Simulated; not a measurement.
# Profile along the I–Ag line in AgI (zinc blende)

AgI (zinc blende)

```yaml
crystal:
  lattice:
    - [0.00000, 3.28817, 3.28817]
    - [3.28817, 0.00000, 3.28817]
    - [3.28817, 3.28817, 0.00000]
  atoms:
    - { symbol: I, position: [0.75000, 0.75000, 0.75000] }
    - { symbol: Ag, position: [0.00000, 0.00000, 0.00000] }
```

Fields along a shortest I–Ag line of a {110} plane (2.85 Å), from I to Ag, interpolated on the slice's grid (step about 0.2 Å). Computed with r2SCAN (plane waves to 500 eV, PAW, scalar-relativistic). k mesh 9×9×9. These are valence fields of a PAW run, semicore shells included where kept as valence: close to a nucleus they are smooth pseudo fields. AgI was relaxed with its symmetry unable to fall. Spin-orbit coupling is left out, though I is heavy.

```tsv
distance from I (Å)	valence electron density (e/Å³)	electron localisation function
0.00	18.52	x
0.14	17.95	x
0.29	14.60	x
0.43	9.72	x
0.57	4.66	0.40
0.71	1.86	0.55
0.86	1.01	0.62
1.00	0.73	0.67
1.14	0.53	0.69
1.28	0.39	0.60
1.43	0.31	0.37
1.57	0.30	0.17
1.71	0.37	0.14
1.85	0.64	0.22
2.00	1.42	0.36
2.14	3.37	0.49
2.28	6.70	0.59
2.42	11.10	x
2.56	15.82	x
2.71	19.57	x
2.85	21.03	x
```

x: too close to a nucleus for the ELF to mean much.

Density on the I–Ag line (2.85 Å) at its density minimum, 1.5 Å from I: 0.30 e/Å³. ELF at that point: 0.2. ELF maximum in the middle third of the I–Ag line: 0.69, 1.1 Å from I.
